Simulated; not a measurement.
A relaxation computed with an electronic-structure code, from input to last step.

```yaml
crystal:
  lattice:
    - [6.43827642, 0.0, 0.0]
    - [0.0, 3.80419057, 0.0]
    - [0.0, 0.0, 7.39832176]
  atoms:
    - { symbol: Ta, position: [0.52549866, 0.25, 0.83824708] }
    - { symbol: Ta, position: [0.47450134, 0.75, 0.16175292] }
    - { symbol: Ta, position: [0.97450134, 0.75, 0.33824708] }
    - { symbol: Ta, position: [0.02549866, 0.25, 0.66175292] }
    - { symbol: Si, position: [0.77053322, 0.25, 0.12589695] }
    - { symbol: Si, position: [0.22946678, 0.75, 0.87410305] }
    - { symbol: Si, position: [0.72946678, 0.75, 0.62589695] }
    - { symbol: Si, position: [0.27053322, 0.25, 0.37410305] }
    - { symbol: Pt, position: [0.65256324, 0.25, 0.43098635] }
    - { symbol: Pt, position: [0.34743676, 0.75, 0.56901365] }
    - { symbol: Pt, position: [0.84743676, 0.75, 0.93098635] }
    - { symbol: Pt, position: [0.15256324, 0.25, 0.06901365] }
basis:
  ecutwfc: 420
kpoints:
  mp_grid: { grid: [6, 10, 6] }
hamiltonian:
  xc: pbe
scf:
  occupations: { method: gaussian, width: 0.1 }
output:
  forces: true
  stress: true
  eigenvalues: true
relax:
  adjacent_minimum: "off"
  f_tol: 0.005
  max_steps: 80
  cell: { stress_tol: 0.05 }
```

```bash
dft run input.yaml --threads 2 --pin off --max-ram 5120MiB --backend cpu --events-out ev --progress --plain --runs-dir out
```

All numbers below come from DFT PBE, scalar-relativistic, plane waves, PAW.

Of 6 frames 6 are shown, positions in Å and forces in eV/Å; the SCF threshold varies from step to step. Steps run on the plane waves of an earlier cell, with a Pulay correction in the pressure. The basis is chosen afresh for the last frame, the zero of the energies, and at times for earlier ones too; energy and pressure step there, also at an unchanged geometry.

```xyz
12
Lattice="6.4383 0.0000 0.0000 0.0000 3.8042 0.0000 0.0000 0.0000 7.3983" Properties=species:S:1:pos:R:3:forces:R:3 pbc="T T T" step=1 free_energy_over_end_meV_per_atom=3.51 pressure_GPa=4.13
Ta    3.3833    0.9510    6.2016   -0.0084    0.0000   -0.0749
Ta    3.0550    2.8531    1.1967    0.0084    0.0000    0.0749
Ta    6.2741    2.8531    2.5025    0.0084    0.0000   -0.0749
Ta    0.1642    0.9510    4.8959   -0.0084    0.0000    0.0749
Si    4.9609    0.9510    0.9314   -0.0338    0.0000    0.0169
Si    1.4774    2.8531    6.4669    0.0338    0.0000   -0.0169
Si    4.6965    2.8531    4.6306    0.0338    0.0000    0.0169
Si    1.7418    0.9510    2.7677   -0.0338    0.0000   -0.0169
Pt    4.2014    0.9510    3.1886    0.0160    0.0000    0.0325
Pt    2.2369    2.8531    4.2097   -0.0160    0.0000   -0.0325
Pt    5.4560    2.8531    6.8877   -0.0160    0.0000    0.0325
Pt    0.9822    0.9510    0.5106    0.0160    0.0000   -0.0325
12
Lattice="6.5002 0.0000 0.0000 0.0000 3.8609 0.0000 0.0000 0.0000 7.4662" Properties=species:S:1:pos:R:3:forces:R:3 pbc="T T T" step=2 free_energy_over_end_meV_per_atom=3.22 pressure_GPa=-3.60
Ta    3.4122    0.9652    6.2473    0.0176    0.0000    0.0784
Ta    3.0879    2.8957    1.2188   -0.0176    0.0000   -0.0784
Ta    6.3380    2.8957    2.5142   -0.0176    0.0000    0.0784
Ta    0.1621    0.9652    4.9519    0.0176    0.0000   -0.0784
Si    5.0111    0.9652    0.9336   -0.0522    0.0000   -0.0149
Si    1.4891    2.8957    6.5325    0.0522    0.0000    0.0149
Si    4.7392    2.8957    4.6667    0.0522    0.0000   -0.0149
Si    1.7610    0.9652    2.7994   -0.0522    0.0000    0.0149
Pt    4.2482    0.9652    3.2169    0.0658    0.0000   -0.0195
Pt    2.2520    2.8957    4.2493   -0.0658    0.0000    0.0195
Pt    5.5021    2.8957    6.9500   -0.0658    0.0000   -0.0195
Pt    0.9981    0.9652    0.5162    0.0658    0.0000    0.0195
12
Lattice="6.4510 0.0000 0.0000 0.0000 3.8387 0.0000 0.0000 0.0000 7.4467" Properties=species:S:1:pos:R:3:forces:R:3 pbc="T T T" step=3 free_energy_over_end_meV_per_atom=0.16 pressure_GPa=-0.09
Ta    3.3910    0.9597    6.2323   -0.0347    0.0000    0.0055
Ta    3.0599    2.8790    1.2144    0.0347    0.0000   -0.0055
Ta    6.2854    2.8790    2.5090    0.0347    0.0000    0.0055
Ta    0.1656    0.9597    4.9378   -0.0347    0.0000   -0.0055
Si    4.9689    0.9597    0.9337   -0.0164    0.0000   -0.0020
Si    1.4821    2.8790    6.5131    0.0164    0.0000    0.0020
Si    4.7075    2.8790    4.6570    0.0164    0.0000   -0.0020
Si    1.7434    0.9597    2.7897   -0.0164    0.0000    0.0020
Pt    4.2188    0.9597    3.2099   -0.0333    0.0000   -0.0090
Pt    2.2321    2.8790    4.2369    0.0333    0.0000    0.0090
Pt    5.4576    2.8790    6.9332    0.0333    0.0000   -0.0090
Pt    0.9934    0.9597    0.5135   -0.0333    0.0000    0.0090
12
Lattice="6.4588 0.0000 0.0000 0.0000 3.8356 0.0000 0.0000 0.0000 7.4393" Properties=species:S:1:pos:R:3:forces:R:3 pbc="T T T" step=4 free_energy_over_end_meV_per_atom=0.11 pressure_GPa=0.05
Ta    3.3921    0.9589    6.2281    0.0120    0.0000    0.0010
Ta    3.0667    2.8767    1.2112   -0.0120    0.0000   -0.0010
Ta    6.2961    2.8767    2.5084   -0.0120    0.0000    0.0010
Ta    0.1627    0.9589    4.9309    0.0120    0.0000   -0.0010
Si    4.9749    0.9589    0.9325   -0.0132    0.0000    0.0004
Si    1.4839    2.8767    6.5068    0.0132    0.0000   -0.0004
Si    4.7134    2.8767    4.6521    0.0132    0.0000    0.0004
Si    1.7455    0.9589    2.7872   -0.0132    0.0000   -0.0004
Pt    4.2204    0.9589    3.2059    0.0075    0.0000   -0.0027
Pt    2.2385    2.8767    4.2334   -0.0075    0.0000    0.0027
Pt    5.4679    2.8767    6.9255   -0.0075    0.0000   -0.0027
Pt    0.9910    0.9589    0.5138    0.0075    0.0000    0.0027
12
Lattice="6.4561 0.0000 0.0000 0.0000 3.8357 0.0000 0.0000 0.0000 7.4432" Properties=species:S:1:pos:R:3:forces:R:3 pbc="T T T" step=5 free_energy_over_end_meV_per_atom=0.11 pressure_GPa=-0.01
Ta    3.3924    0.9589    6.2308   -0.0009    0.0000    0.0026
Ta    3.0637    2.8768    1.2124    0.0009    0.0000   -0.0026
Ta    6.2918    2.8768    2.5092    0.0009    0.0000    0.0026
Ta    0.1643    0.9589    4.9340   -0.0009    0.0000   -0.0026
Si    4.9703    0.9589    0.9335    0.0017    0.0000   -0.0022
Si    1.4858    2.8768    6.5097   -0.0017    0.0000    0.0022
Si    4.7139    2.8768    4.6551   -0.0017    0.0000   -0.0022
Si    1.7423    0.9589    2.7881    0.0017    0.0000    0.0022
Pt    4.2179    0.9589    3.2080    0.0023    0.0000   -0.0005
Pt    2.2383    2.8768    4.2352   -0.0023    0.0000    0.0005
Pt    5.4664    2.8768    6.9296   -0.0023    0.0000   -0.0005
Pt    0.9898    0.9589    0.5136    0.0023    0.0000    0.0005
12
Lattice="6.4561 0.0000 0.0000 0.0000 3.8357 0.0000 0.0000 0.0000 7.4432" Properties=species:S:1:pos:R:3:forces:R:3 pbc="T T T" step=6 free_energy_over_end_meV_per_atom=0.00 pressure_GPa=-0.01
Ta    3.3924    0.9589    6.2308   -0.0009    0.0000    0.0026
Ta    3.0637    2.8768    1.2124    0.0009    0.0000   -0.0026
Ta    6.2918    2.8768    2.5092    0.0009    0.0000    0.0026
Ta    0.1643    0.9589    4.9340   -0.0009    0.0000   -0.0026
Si    4.9703    0.9589    0.9335    0.0017    0.0000   -0.0022
Si    1.4858    2.8768    6.5097   -0.0017    0.0000    0.0022
Si    4.7139    2.8768    4.6551   -0.0017    0.0000   -0.0022
Si    1.7423    0.9589    2.7881    0.0017    0.0000    0.0022
Pt    4.2179    0.9589    3.2080    0.0023    0.0000   -0.0005
Pt    2.2383    2.8768    4.2352   -0.0023    0.0000    0.0005
Pt    5.4664    2.8768    6.9296   -0.0023    0.0000   -0.0005
Pt    0.9898    0.9589    0.5136    0.0023    0.0000    0.0005
```

It took 4 min on 2 threads of Arm Neoverse V2 (shared host), peak memory 1.2 GiB.

Spin–orbit coupling is left out, which can shift energies with elements as heavy as these.